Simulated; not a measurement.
With r²SCAN (plane waves, PAW), InPd in the CsCl type structure (Pm-3m) relaxes to a = 3.267 Å. Its formation energy from the elements is -0.57 eV/atom, with no fitted shifts.

Electronic character: metallic (no gap). Gap from r²SCAN with spin–orbit coupling: none (metallic).

An equation-of-state fit gives a bulk modulus of 132 GPa. The relaxed-ion elastic constants in GPa are C11 = 156, C12 = 121, C44 = 55.6. The elastic constants imply a Debye temperature near 236 K. The highest mode at Γ lies at 4.18 THz. Bader charges are In +0.62, Pd -0.62 e.

The r²SCAN relaxation kept the symmetry of its start; of distortions, only those at the zone centre were tested. The run is not spin-polarised. As this level gives no gap, shear constants depend on the k-mesh and smearing (Fermi–Dirac, 0.1 eV here). As this level gives no gap, phonon frequencies hold no LO–TO term and depend on the k-mesh and smearing (Fermi–Dirac, 0.1 eV here). The references are the lowest solids computed at this level, not always the standard phases. Spin–orbit coupling is left out wherever it is not named.

Potentials: the later of the program's two PAW sets.
